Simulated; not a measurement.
# How far is this CdSn2O3 from the hull?

Theory: DFT PBE, scalar-relativistic, plane waves, PAW. All cells share a 420 eV cutoff and Γ-centred k meshes spaced at most about 0.3 Å⁻¹ (about 0.25 or finer for metals, 2π included). No spin polarisation.

Formation energies are uncorrected and refer to the elements' standard structures at the same level (O₂ as a molecule). The references include grey tin.

Temperature and zero-point effects are left out. No dispersion correction is applied, so the spacing and binding between layers, chains or molecules are poorly described (SnO P4/nmm).

The competitors are the elements and 11 reference phases of this chemical system (from databases or known types, among them Cd2SnO4, CdO, CdO2, CdSn, CdSn3, CdSnO3, Sn2O, Sn3O), relaxed at the same level; other known phases may be missing.

The candidate was reached from: random cell.

```cif
data_structure
_symmetry_space_group_name_H-M 'P6/mmm'
_symmetry_Int_Tables_number 191
_cell_length_a 6.0859
_cell_length_b 6.0859
_cell_length_c 3.0733
_cell_angle_alpha 90.000
_cell_angle_beta 90.000
_cell_angle_gamma 120.000
_cell_volume 98.58
loop_
_atom_site_label
_atom_site_type_symbol
_atom_site_symmetry_multiplicity
_atom_site_Wyckoff_symbol
_atom_site_fract_x
_atom_site_fract_y
_atom_site_fract_z
_atom_site_occupancy
Cd1 Cd 1 a 0.00000 0.00000 0.00000 1
Sn1 Sn 2 d 0.33333 0.66667 0.50000 1
O1 O 3 f 0.50000 0.00000 0.00000 1
```

Task: Is it stable, and against what?

Result: Not stable. Its formation energy is -0.748 eV/atom. The lowest competing mixture at this composition is this:

```json
{"phase": "Cd", "space group": "-", "source": "element", "share of atoms": "0.1667", "ΔE_f (eV/atom)": "-0.0060"}
{"phase": "SnO2", "space group": "P4_2/mnm (No. 136)", "source": "Materials Project", "share of atoms": "0.5000", "ΔE_f (eV/atom)": "-1.612"}
{"phase": "SnO", "space group": "P4/nmm (No. 129)", "source": "COD", "share of atoms": "0.3333", "ΔE_f (eV/atom)": "-1.261"}
```

The lowest database cell of Cd (-0.0060) lies slightly below the reference, hence the non-zero entry.

The mixture lies at -1.227 eV/atom, and the candidate lies 0.48 eV/atom above it. The candidate matches no cell in the subsets of the Crystallography Open Database and the Materials Project at hand. A phase this far over the hull is unlikely to be made. Shaken at random and relaxed again it fell by 171 meV/atom, so it probably isn't a firm minimum.
